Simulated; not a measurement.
LaGe2Ru2:
```
LaGe2Ru2
1.0
   -2.16261     2.16261     5.09643
    2.16261    -2.16261     5.09643
    2.16261     2.16261    -5.09643
La Ge Ru
1 2 2
Cartesian
  0.00000   0.00000   0.00000
  0.00000   0.00000   6.48045
  0.00000   0.00000   3.71240
  2.16261   0.00000   2.54821
  0.00000   2.16261   2.54821
```

Relaxed with PBE. Special points in fractions of this cell's reciprocal vectors: Γ (0.000, 0.000, 0.000); X (0.000, 0.000, 0.500); P (0.250, 0.250, 0.250); N (0.000, 0.500, 0.000); M (0.500, 0.500, -0.500); S (0.295, 0.705, -0.295); S0 (-0.295, 0.295, 0.295); R (-0.090, 0.090, 0.500); G (0.500, 0.500, -0.090).

Problem. List the band energies nearest the Fermi level at these points for PBE (plane waves, PAW).

Solution. In eV from the Fermi level; about four levels below and three above (degenerate sets whole), none deeper than 8.9 eV; points with the same levels are listed once.

```csv
k,below,above
Γ,-0.51 -0.51 -0.37 -0.20 -0.13,1.06 1.75 1.75
X,-1.46 -0.70 -0.55 -0.51,0.12 1.44 1.53
P,-0.53 -0.52 -0.29 -0.29,1.50 1.50 2.09
N,-1.54 -1.37 -0.81 -0.37,0.91 1.77 2.17
M,-2.19 -2.12 -2.12 -0.14,0.36 0.36 1.06
S,-1.55 -1.30 -1.27 -1.22,1.05 1.12 1.20
R,-1.87 -1.60 -1.17 -0.56,0.11 0.18 1.46
```

Space group I4/mmm. The workflow started from a Materials Project entry (that database holds measured and hypothetical structures alike); the Crystallography Open Database copy checked does not list it. Its standing as an ambient phase is unchecked. Symmetry was held in the PBE relaxation; of distortions, only those at the zone centre were tested. The run is not spin-polarised. Scalar-relativistic: spin–orbit coupling is off unless named, which matters more the heavier the elements.

Potentials: the later of the program's two PAW sets.
